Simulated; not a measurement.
**How far is this NbAs from the hull?**

All numbers below come from DFT PBE, scalar-relativistic, plane waves, PAW. Settings: cutoff 420 eV, Γ-centred meshes spaced at most about 0.3 Å⁻¹, and about 0.25 Å⁻¹ or finer for metals (2π included), Gaussian smearing. No spin polarisation.

Energies over the elements count from the elements' standard structures at the same level, with no fitted energy shifts.

All energies are static (0 K, no zero-point motion). The reference form of As is held partly by dispersion forces, which this level lacks.

The competitors are the elements and 7 reference phases of this chemical system (from databases or known types: Nb2As, Nb3As, Nb4As3, Nb5As3, Nb7As4, NbAs, NbAs2), relaxed at the same level; other known phases may be missing.

The candidate was reached from: ordered vacancies on the anion sites of cadmium iodide.

Space group P-3m1 (No. 164). a = 3.316 Å, b = 3.316 Å, c = 8.430 Å, α = 90.00°, β = 90.00°, γ = 120.00°
```
atom  site  symmetry       x       y       z
  Nb    2c       3m. 0.0000  0.0000  0.6508
  As    2d       3m. 0.3333  0.6667  0.8530
```

Question: Where does it stand against these competitors?

Answer: Not the lowest form: another structure of the same formula lies lower. Its formation energy is 0.182 eV/atom. The lowest competing phase at this composition is this:

| phase | space group | source | share of atoms | ΔE_f (eV/atom) |
| --- | --- | --- | --- | --- |
| NbAs | I4_1md (No. 109) | COD | 1.0000 | -0.691 |

The candidate lies 0.87 eV/atom above this phase. The candidate matches no cell in the subsets of the Crystallography Open Database and the Materials Project at hand. The margin is far too high for a likely synthesis.
